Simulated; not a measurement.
In PBE in a plane-wave PAW code, Li$_{3}$Bi in the cubic phase (Fm-3m; Li on 8c, Li on 4b, Bi on 4a) relaxes to a = 6.723 Å. Its formation energy from the elements is -0.54 eV/atom, with no fitted shifts.

The Kohn–Sham gap is 0.37 eV (indirect). The valence maximum lies on the K–Γ line, 80 % of the way from K and the conduction minimum at X (3 equivalent valleys).

The first step of the workflow began from a Materials Project structure, measured or hypothetical; the Crystallography Open Database copy checked does not list it. With Li and Bi taken as one species the cell has the higher symmetry Im-3m, so it may be an ordered model of a mixed-site phase. Its standing as an ambient phase is unchecked. Symmetry was held in the PBE relaxation; its stability against distortions is not shown here. The references are the lowest solids computed at this level, not always the standard phases. Spin–orbit coupling is left out wherever it is not named.

Potentials: the later of the program's two PAW sets.
